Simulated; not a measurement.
Here is the system:

K2PtC2:
Space group P-3m1 (No. 164); a = 5.0978 Å, b = 5.0978 Å, c = 5.1909 Å, α = 90.00°, β = 90.00°, γ = 120.00°

```
atom  site  symmetry       x       y       z
----  ----  --------  ------  ------  ------
K       2d       3m.  0.6667  0.3333  0.2254
Pt      1b      -3m.  0.0000  0.0000  0.5000
C       2c       3m.  0.0000  0.0000  0.1227
```

This is the PBEsol-relaxed structure.

### Question
All from the unnamed program at the PBEsol level (PAW), unless another level is named. Estimate the HSE06 gap on the PBEsol cell.

### Answer
1.57 eV.

### Question
Give the smallest direct gap on the standard path.

### Answer
0.91 eV.

### Question
Next, the electron effective mass?

### Answer
0.10, 0.59, 0.87 mₑ (principal values).

### Question
Predict the hole effective mass with spin–orbit coupling.

### Answer
0.15, 15, 15 mₑ (principal values).

### Question
Predict the formation energy from the elements (no fitted shifts).

### Answer
-0.029 eV/atom.

### Question
And the conduction-band minimum?

### Answer
at L (3 equivalent valleys).

The first step of the workflow began from a Materials Project structure, measured or hypothetical; the Crystallography Open Database copy checked does not list it. Its standing as an ambient phase is unchecked. The PBEsol relaxation kept the symmetry of its start; whether a distortion lowers the energy is not shown. The run is not spin-polarised. The references are the lowest solids computed at this level, not always the standard phases. Spin–orbit coupling is left out wherever it is not named.

Potentials: the later of the program's two PAW sets.
